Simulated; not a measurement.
# Calculated coordination and 209Bi quadrupole coupling for BiTe at a changed volume

Cell: an entry of the Crystallography Open Database (COD), relaxed with PBE at fixed cell and then changed (volume scaled by 0.98, ions relaxed).

Space group P-3m1 (No. 164); a = 4.3923, c = 23.8886 Å, γ = 120.00°.

| site | Wyckoff | site symmetry | x | y | z |
| --- | --- | --- | --- | --- | --- |
| Bi1 | 2c | 3m. | 0.0000 | 0.0000 | 0.1243 |
| Bi3 | 2d | 3m. | 0.3333 | 0.6667 | 0.2919 |
| Bi5 | 2d | 3m. | 0.6667 | 0.3333 | 0.4646 |
| Te7 | 2d | 3m. | 0.3333 | 0.6667 | 0.0524 |
| Te9 | 2d | 3m. | 0.6667 | 0.3333 | 0.2086 |
| Te11 | 2c | 3m. | 0.0000 | 0.0000 | 0.3647 |

One atom of each set is listed.

All values are calculated (DFT, PBE, plane waves and PAW, scalar-relativistic, 420 eV cutoff, Γ-centred 11×11×2 k-points, Fermi–Dirac smearing 0.05 eV), not measured.

Q(209Bi) = -516.0 mb.

Question: Order the Bi environments from the weakest to the strongest quadrupole coupling.
A. Bi3: 6 Te at 3.07–3.22 Å
B. Bi5: 3 Bi at 3.05 Å, 3 Te at 3.48 Å
C. Bi1: 6 Te at 3.06–3.24 Å

Answer: C (15.8 MHz, η = 0.00), A (39.4 MHz, η = 0.00), B (85.9 MHz, η = 0.00).

An axis of threefold or higher order runs through Bi1, Bi3 and Bi5, so V_zz lies along it and η is zero.

Spin–orbit coupling is left out, which by the program's warning shifts gradients at and beside heavy atoms such as Bi by some per cent, and by up to a factor of two. Newer work puts Q(²⁰⁹Bi) near −420 mb, which would lower these couplings by about a fifth. With a gap of 0.19 eV under a smearing of 0.05 eV the band edges are partly filled, so small gradients can hang on the smearing and the k-mesh.

The run behind this (12 atoms in its input) took 57 s of wall time on 4 threads of Intel Xeon Platinum 8259CL (Skylake/Cascade Lake), with a peak memory of 2.1 GiB. The command was `dft run input.yaml --threads 4 --pin off --max-ram 8192MiB --backend cpu --events-out ev --progress --plain --runs-dir out`. The host was shared, so the time is rough. The program was a development build.
